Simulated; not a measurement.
Given:

RuW:
```cif
data_RuW
_chemical_formula_sum 'Ru1 W1'
_space_group_name_H-M_alt 'P4/mmm'
_space_group_IT_number 123
_space_group_name_Hall '-P 4 2'
_cell_length_a 2.77076
_cell_length_b 2.77076
_cell_length_c 3.78989
_cell_angle_alpha 90.000
_cell_angle_beta 90.000
_cell_angle_gamma 90.000
loop_
_atom_site_label
_atom_site_type_symbol
_atom_site_symmetry_multiplicity
_atom_site_Wyckoff_symbol
_atom_site_fract_x
_atom_site_fract_y
_atom_site_fract_z
_atom_site_occupancy
Ru1 Ru 1 d 0.50000 0.50000 0.50000 1
W1 W 1 a 0.00000 0.00000 0.00000 1
```

This is the PBEsol-relaxed structure.

**Question.** All from DFT-PBEsol with PAW potentials, unless another level is named. Estimate the formation energy from the elements (no fitted shifts).

**Answer.** 0.056 eV/atom.

**Question.** Predict the density of states at the Fermi level.

**Answer.** 0.98 states/eV per atom (mean over ±0.08 eV).

The cell is a constructed one: a structure type filled with these elements; neither database checked (COD, Materials Project) lists it. Its standing as an ambient phase is unchecked. The cell was relaxed with PBEsol under the symmetry of its start; whether a distortion lowers the energy is not shown. No spin polarisation was allowed. The references are the lowest solids computed at this level, not always the standard phases. Scalar-relativistic: spin–orbit coupling is off unless named, which matters more the heavier the elements.

Potentials: the earlier of the program's two PAW sets. The files were generated under PBE; for other functionals the program regenerates the frozen cores, and for LDA and PBEsol the local potential too.
